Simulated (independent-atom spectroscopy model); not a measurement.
**DyAu₃: ion backscattering**

Material: DyAu₃, density 15.843 g/cm³ (from a DFT-relaxed cell). Simulated ion backscattering from a thin film (Rutherford cross sections with L'Ecuyer screening, mean atomic weights, no energy loss or resonances); ideal resolution, and atoms about as light as the ion give no peak.

Input settings:

```yaml
task: "rbs"
elements: ["Dy", "Au"]
counts: [1, 3]
density: 15.843   # g/cm^3
ion: "H"
ion_energy: 0.2   # MeV
scattering_angle: 170   # deg
```

Conditions: 0.2 MeV ¹H ions, scattering angle 170°.

```
energy (keV)  assignment  relative intensity  kinematic factor  cross section (b/sr)
       195.1          Dy                23.7            0.9757                   134
       196.0          Au               100.0            0.9799                   188
```

**Question.** How do the shares of the listed intensity compare with the atomic fractions?

**Answer.** Au: 80.8 % of the intensity, 75.0 % of the atoms; Dy: 19.2 % of the intensity, 25.0 % of the atoms. The Rutherford cross section grows roughly as Z².
